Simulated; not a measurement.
Sn in space group I4/mmm (No. 139; Sn on 8h) at seven volumes, the unnamed program at the r²SCAN level (PAW), shape and atoms relaxed at each. One row is withheld.

| V (Å³/atom) | P (GPa) |
|---|---|
| 34.089 | 4.61 |
| 35.212 | 2.82 |
| 36.336 | 1.29 |
| 37.460 | 0.00 |
| 38.584 | ? |
| 39.707 | -1.98 |
| 40.831 | -2.73 |

Q: Fit the shown pressures and predict the withheld one.

A: P = (3/2)B₀(x^(7/2) − x^(5/2))[1 + (3/4)(B′ − 4)(x − 1)] with x = (V₀/V)^(2/3). Least squares on the six rows gives V₀ = 37.468 Å³/atom, B₀ = 39.0 GPa, B′ = 4.74. At V = 38.584, x = 0.9806 and P = -1.07 GPa. The run itself gave -1.07 GPa.

This is a hypothetical structure, made by putting tin on the sites of a known structure type, and not a known phase of tin. The pressures are static, without thermal motion. Symmetry was held in the r²SCAN relaxation; its stability against distortions is not shown here. The volume moved by 40 % from the start of the relaxation. Scalar-relativistic: spin–orbit coupling is off unless named, which matters more the heavier the elements.

Potentials: the later of the program's two PAW sets.
